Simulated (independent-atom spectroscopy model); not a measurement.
# X-ray reflectivity of PbS / MgO / Ni / GaAs

Simulated: specular X-ray reflectivity by Parratt recursion with Névot-Croce roughness and Henke factors; no beam divergence or background; θ is the grazing angle of incidence, not 2θ. Photon energy 8047.8 eV; layers from the top.

| layer | density (g/cm³) | thickness (nm) | roughness of its top (nm) |
| --- | --- | --- | --- |
| PbS | 7.01 | 8.52 | 0.7 |
| MgO | 3.1 | 1.67 | 0.17 |
| Ni | 7.97 | 5.67 | 0.56 |
| GaAs | 5.32 | substrate | 0.75 |

```
θ (°)  log₁₀ R
  0.1    -0.03
 0.15    -0.04
  0.2    -0.06
 0.25    -0.09
  0.3    -0.15
 0.35    -0.47
  0.4    -1.61
 0.45    -1.26
  0.5    -1.11
 0.55    -1.31
  0.6    -1.80
 0.65    -2.84
  0.7    -3.00
 0.75    -2.45
  0.8    -2.38
 0.85    -2.48
  0.9    -2.61
 0.95    -2.74
    1    -2.93
 1.05    -3.27
  1.1    -3.82
 1.15    -3.83
  1.2    -3.42
 1.25    -3.24
  1.3    -3.24
 1.35    -3.36
  1.4    -3.60
 1.45    -3.94
  1.5    -4.39
 1.55    -4.88
  1.6    -4.94
 1.65    -4.63
  1.7    -4.40
 1.75    -4.29
  1.8    -4.30
 1.85    -4.40
  1.9    -4.60
 1.95    -4.90
    2    -5.25
 2.05    -5.56
  2.1    -5.66
 2.15    -5.59
  2.2    -5.50
 2.25    -5.43
  2.3    -5.40
 2.35    -5.43
  2.4    -5.51
 2.45    -5.63
  2.5    -5.76
 2.55    -5.88
```

The reflectivity stays below one half from 0.35° on. Away from its ends the grid shows 5 minima deeper than 0.02 in log₁₀ R, and log₁₀ R is -5.9 at 2.55°.
